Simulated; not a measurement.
A run. Input:

Input:
```yaml
crystal:
  lattice:
    - [6.9019857752, 0.0, 0.0]
    - [0.0, 3.5066017065, 0.0]
    - [0.0, 0.0, 8.1542021778]
  atoms:
    - { symbol: Hf, position: [0.0417778588, 0.25, 0.6668207435] }
    - { symbol: Hf, position: [0.9582221412, 0.75, 0.3331792565] }
    - { symbol: Hf, position: [0.4582221412, 0.75, 0.1668207435] }
    - { symbol: Hf, position: [0.5417778588, 0.25, 0.8331792565] }
    - { symbol: Si, position: [0.2561864762, 0.25, 0.3599149661] }
    - { symbol: Si, position: [0.7438135238, 0.75, 0.6400850339] }
    - { symbol: Si, position: [0.2438135238, 0.75, 0.8599149661] }
    - { symbol: Si, position: [0.7561864762, 0.25, 0.1400850339] }
    - { symbol: W, position: [0.1331818528, 0.25, 0.06039049] }
    - { symbol: W, position: [0.8668181472, 0.75, 0.93960951] }
    - { symbol: W, position: [0.3668181472, 0.75, 0.56039049] }
    - { symbol: W, position: [0.6331818528, 0.25, 0.43960951] }
kpoints:
  mp_grid: { grid: [6, 12, 5] }
  band_path:
    path:
      - [[0.0, 0.0, 0.0], [0.5, 0.0, 0.0], [0.5, 0.5, 0.0], [0.0, 0.5, 0.0], [0.0, 0.0, 0.0], [0.0, 0.0, 0.5], [0.5, 0.0, 0.5], [0.5, 0.5, 0.5], [0.0, 0.5, 0.5], [0.0, 0.0, 0.5]]  # Γ-X-S-Y-Γ-Z-U-R-T-Z
      - [[0.5, 0.0, 0.0], [0.5, 0.0, 0.5]]  # X-U
      - [[0.0, 0.5, 0.0], [0.0, 0.5, 0.5]]  # Y-T
      - [[0.5, 0.5, 0.0], [0.5, 0.5, 0.5]]  # S-R
    npoints: 9
hamiltonian:
  xc: r2scan
  pseudopotentials: { paw: { folder: ./paw }, kind: paw }
scf:
  n_extra_bands: 24
  convergence: { dr2_threshold: 0.0000000001 }
  occupations: { method: gaussian, width: 0.05 }
checkpoint: { write: metal.run }
output:
  forces: true
  stress: true
  eigenvalues: true
  cutoff_correction: 700 eV
  dos:
    e_range: [-15.0, 12.0]
    de: 0.05
    nscf_kmesh: { grid: [9, 18, 8] }
    projected: { site_lists: { cell: [Hf, Si, W] } }
```

Output (shortened):

```
Pseudopotential: Hf, paw, valence charge 26
Pseudopotential: Si, paw, valence charge 4
Pseudopotential: W, paw, valence charge 14
Functional definition: r2SCAN
Crystal: 12 atoms, lattice volume = 197.352 Å³
Basis set: ecut = 500 eV, 5021 PW (Γ), exchange–correlation on 216×108×240 points (64 copies of the dense FFT grid, shifted against one another)
Bands: 112, of which v1, the nominal top of the filled ones, is band 88 counted from 1 (87 counted from 0)
Symmetry: 8 space group operations
Space group: Pnma (ITA 62), of the structure as read, at distance tolerance 5.8e-5 Å
k-points: 84 of 360
SCF iter   1: F=—  HF=-107109.617399 eV  |F-HF|=—  |Δ(HF+E_count)|=         —  Δρ=1.34e-1  dr2=1.18e2  dr2_τ=3.46e0  ethr=3.10e-3  ⟨swp⟩=5.7  Hψ=36485  notcnv=0  defer=158
preconditioner: auto → Kerker (q_TF=auto, 2.677 Å⁻¹)
SCF iter   2: F=—  HF=-107092.914944 eV  |F-HF|=—  |Δ(HF+E_count)|=    1.67e1  Δρ=4.25e-2  dr2=9.48e0  dr2_τ=2.13e0  ethr=3.10e-3  ⟨swp⟩=3.0  Hψ=18661  notcnv=0  defer=1451
SCF iter   3: F=—  HF=-107092.561691 eV  |F-HF|=—  |Δ(HF+E_count)|=   3.53e-1  Δρ=1.98e-2  dr2=1.33e0  dr2_τ=6.89e-2  ethr=3.10e-3  ⟨swp⟩=2.7  Hψ=15430  notcnv=0  defer=1401
SCF iter   4: F=—  HF=-107092.294050 eV  |F-HF|=—  |Δ(HF+E_count)|=   2.68e-1  Δρ=1.13e-2  dr2=3.77e-1  dr2_τ=1.23e-2  ethr=7.57e-4  ⟨swp⟩=2.6  Hψ=16436  notcnv=0  defer=1391
SCF iter   5: F=—  HF=-107092.296338 eV  |F-HF|=—  |Δ(HF+E_count)|=   2.29e-3  Δρ=3.15e-3  dr2=3.25e-2  dr2_τ=5.14e-3  ethr=2.14e-4  ⟨swp⟩=2.6  Hψ=15940  notcnv=0  defer=1391
SCF iter   6: F=—  HF=-107092.287236 eV  |F-HF|=—  |Δ(HF+E_count)|=   9.10e-3  Δρ=8.19e-4  dr2=2.28e-3  dr2_τ=3.08e-4  ethr=1.85e-5  ⟨swp⟩=2.0  Hψ=10981  notcnv=0  defer=1391
SCF iter   7: F=—  HF=-107092.288062 eV  |F-HF|=—  |Δ(HF+E_count)|=   8.27e-4  Δρ=3.16e-4  dr2=3.63e-4  dr2_τ=3.27e-5  ethr=1.30e-6  ⟨swp⟩=2.0  Hψ=15255  notcnv=0  defer=1391
SCF iter   8: F=—  HF=-107092.287871 eV  |F-HF|=—  |Δ(HF+E_count)|=   1.91e-4  Δρ=9.48e-5  dr2=2.48e-5  dr2_τ=1.66e-6  ethr=2.06e-7  ⟨swp⟩=2.0  Hψ=15224  notcnv=0  defer=1391
SCF iter  14: F=-107092.287745 eV  HF=-107092.287745 eV  |F-HF|=0.00e0  |Δ(HF+E_count)|=  5.82e-11  Δρ=1.30e-7  dr2=4.44e-11  dr2_τ=6.23e-12  ethr=1.00e-12  ⟨swp⟩=12.7  Hψ=51685  notcnv=0
SCF 1 converged in 14 iterations: F = -107092.287745 eV  dr2 = 4.44e-11
NSCF: frozen V_eff on 112 k-points
NSCF: frozen V_eff on 250 k-points
SCF converged after 14 iterations
Free energy (F): -107092.287745 eV
Harris-Foulkes:  -107092.287745 eV  (|F-HF|=0.00e0)
Internal energy: -107092.282125 eV  (E = F + TS)
E sigma→0 (E₀):  -107092.284935 eV
Entropy (-TS):   -0.005620 eV (-0.468 meV/atom)
Estimated correction to a cutoff of 700 eV: -0.016333 eV
Fermi energy:    18.505157 eV
--- Per-component energies (eV) ---
  E_band       = -478.561328
  E_kinetic    = 3499.523558
  E_local      = -30249.961732  (includes V_loc(G=0)·N_el)
  E_nonlocal   = 213.597706
  E_hartree    = 14614.685957
  E_xc         = -2227.517782
  E_vxc        = -2348.630069  (∫ρ·V_xc dr)
  E_paw        = -67387.375456  (= ΣΔE_a)
  E_vpaw       = -939.941808  (= ΣTr[D̂ρ^β])
  E_aug_tail   = 0.000648  (compensation charges beyond the density's cutoff)
  E_vtau       = 117.477903  (kinetic-family band-sum trace: ∫τ·v_τ [+ j·A + Jᵃ·Aᵃ] dr)
  E_ewald      = -25553.862892
  E_core_change = -1.372131  (= ΣΔE_core)
  E_smearing   = -0.005620  (= −TS)
  E_closure    =  0.000000  (closes the sum)
  Σ components = -107092.287745   (vs F -107092.287745, Δ=0.00e0)
  [band-id]    e_kinetic+e_local+e_nonlocal+2·e_hartree+e_vxc+e_vpaw+e_augmentation_tail+e_vtau = -478.561881   (vs E_band -478.561328, Δ=-5.53e-4)
--- Forces (eV/Å), atoms counted from 1 ---
  atom   1  Hf    -0.00003122     0.00000000    -0.00000292
  atom   2  Hf     0.00003122     0.00000000     0.00000292
  atom   3  Hf     0.00003122     0.00000000    -0.00000292
  atom   4  Hf    -0.00003122     0.00000000     0.00000292
  atom   5  Si     0.00002590     0.00000000    -0.00119783
  atom   6  Si    -0.00002590     0.00000000     0.00119783
  atom   7  Si    -0.00002590     0.00000000    -0.00119783
  atom   8  Si     0.00002590     0.00000000     0.00119783
  atom   9  W     -0.00049417     0.00000000     0.00053115
  atom  10  W      0.00049417     0.00000000    -0.00053115
  atom  11  W      0.00049417     0.00000000     0.00053115
  atom  12  W     -0.00049417     0.00000000    -0.00053115
  max |Σ_I F_I| component: 1.73e-18 eV/Å
--- Stress (GPa, compression-positive) ---
       -0.000769       0.000000       0.000000
        0.000000       0.001172       0.000000
        0.000000       0.000000      -0.006596
  P = ⅓ Tr σ = -0.0021 GPa (-0.021 kbar)
--- Band table (eV; the first three rows and the last of 84) ---
  k-point 0: bands = ["-57.3842", "-57.3841", "-57.3131", "-57.3131", "-45.1934", "-45.1908", "-45.1800", "-45.1773", "-21.1886", "-21.1865", "-21.1459", "-21.1441", "-21.0588", "-21.0523", "-20.9315", "-20.9300", "-20.7984", "-20.7977", "-20.6497", …
  k-point 1: bands = ["-57.3842", "-57.3842", "-57.3131", "-57.3131", "-45.1932", "-45.1911", "-45.1797", "-45.1775", "-21.1884", "-21.1867", "-21.1457", "-21.1443", "-21.0582", "-21.0529", "-20.9314", "-20.9302", "-20.7983", "-20.7977", "-20.6494", …
  k-point 2: bands = ["-57.3842", "-57.3842", "-57.3131", "-57.3131", "-45.1926", "-45.1918", "-45.1789", "-45.1781", "-21.1879", "-21.1872", "-21.1453", "-21.1447", "-21.0566", "-21.0546", "-20.9310", "-20.9305", "-20.7981", "-20.7979", "-20.6487", …
  k-point 83: bands = ["-57.3463", "-57.3463", "-57.3463", "-57.3463", "-45.1796", "-45.1796", "-45.1796", "-45.1796", "-21.2698", "-21.2698", "-21.2698", "-21.2698", "-20.9837", "-20.9837", "-20.9837", "-20.9837", "-20.6998", "-20.6998", "-20.6998", …
```

Cost: around 17 core-minutes (rough) on shared cores.

The first step of the workflow began from a Materials Project structure, measured or hypothetical; the Crystallography Open Database copy checked does not list it. Whether it is the stable phase at ambient conditions was not checked. The cell was relaxed with r²SCAN under the symmetry of its start; whether a distortion lowers the energy is not shown. No spin polarisation was allowed. Spin–orbit coupling is left out wherever it is not named.

Potentials: the earlier of the program's two PAW sets. The files were generated under PBE; for other functionals the program regenerates the frozen cores, and for LDA and PBEsol the local potential too.

The program is a plane-wave DFT code.
